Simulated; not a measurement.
CaSi₃Ir:
Space group I4mm (No. 107); a = 4.216 Å, b = 4.216 Å, c = 9.900 Å, α = 90.00°, β = 90.00°, γ = 90.00°

```
atom  site  symmetry       x       y       z
----  ----  --------  ------  ------  ------
Ca      2a       4mm  0.0000  0.0000  0.9999
Si      2a       4mm  0.0000  0.0000  0.4085
Si      4b      2mm.  0.0000  0.5000  0.2593
Ir      2a       4mm  0.0000  0.0000  0.6471
```
(The calculation used a cell of 5 atoms; values per cell refer to that cell.)

Relaxed with PBE.

Question: Tabulate the valence density and the electron localisation function along the shortest Ca–Ir contact (3.32 Å), PBE in a plane-wave PAW code.

Answer: 

| distance from Ca (Å) | density (e/Å³) | ELF |
|---|---|---|
| 0.33 | 5.58 | 0.83 |
| 0.50 | 3.87 | 0.86 |
| 0.66 | 2.12 | 0.84 |
| 0.83 | 0.94 | 0.73 |
| 1.00 | 0.38 | 0.37 |
| 1.16 | 0.17 | 0.10 |
| 1.33 | 0.12 | 0.07 |
| 1.49 | 0.12 | 0.16 |
| 1.66 | 0.14 | 0.32 |
| 1.82 | 0.19 | 0.38 |
| 1.99 | 0.27 | 0.36 |
| 2.16 | 0.43 | 0.32 |
| 2.32 | 0.80 | 0.35 |
| 2.49 | 1.77 | 0.50 |
| 2.65 | 3.88 | 0.65 |
| 2.82 | 6.58 | 0.69 |
| 2.99 | 8.53 | 0.61 |

The density is the valence pseudo-density with augmentation charge, so density and ELF within about 1 Å of a nucleus are not all-electron values.

The workflow started from a Materials Project entry (that database holds measured and hypothetical structures alike); the Crystallography Open Database copy checked does not list it. Its standing as an ambient phase is unchecked. The PBE relaxation kept the symmetry of its start; whether a distortion lowers the energy is not shown. The run is not spin-polarised. Scalar-relativistic: spin–orbit coupling is off unless named, which matters more the heavier the elements.

Potentials: the later of the program's two PAW sets.
